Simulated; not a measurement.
BeTe:
Space group P6₃/mmc (No. 194); a = 3.8013 Å, b = 3.8013 Å, c = 5.9775 Å, α = 90.00°, β = 90.00°, γ = 120.00°

```csv
atom,site,symmetry,x,y,z
Be,2a,-3m.,0.0000,0.0000,0.0000
Te,2c,-6m2,0.3333,0.6667,0.2500
```

Relaxed with PBEsol.

Q: Decompose the optical modes at the zone centre into irreducible representations, and say which are infrared and Raman allowed.

A: Point group 6/mmm: Γ_opt = A2u + B1g + B2u + E1u + E2g + E2u. Infrared: A2u, E1u. Raman: E2g.

Q: Assign frequencies (DFPT, the unnamed program at the PBEsol level (PAW)).

A: A2u 176i, E2u 91, E2g 105, B1g 149, E1u 231, B2u 376 cm⁻¹.

Subscripts of B labels follow the axes of the standard setting.

Space group P6_3/mmc (NiAs type). This is a known high-pressure phase of the composition, computed here at zero pressure and temperature. Symmetry was held in the PBEsol relaxation. At this level the phase is dynamically unstable (imaginary phonons). As this level gives no gap, phonon frequencies hold no LO–TO term and depend on the k-mesh and smearing (Fermi–Dirac, 0.1 eV here). Spin–orbit coupling is left out wherever it is not named.

Potentials: the earlier of the program's two PAW sets. The files were generated under PBE; for other functionals the program regenerates the frozen cores, and for LDA and PBEsol the local potential too.
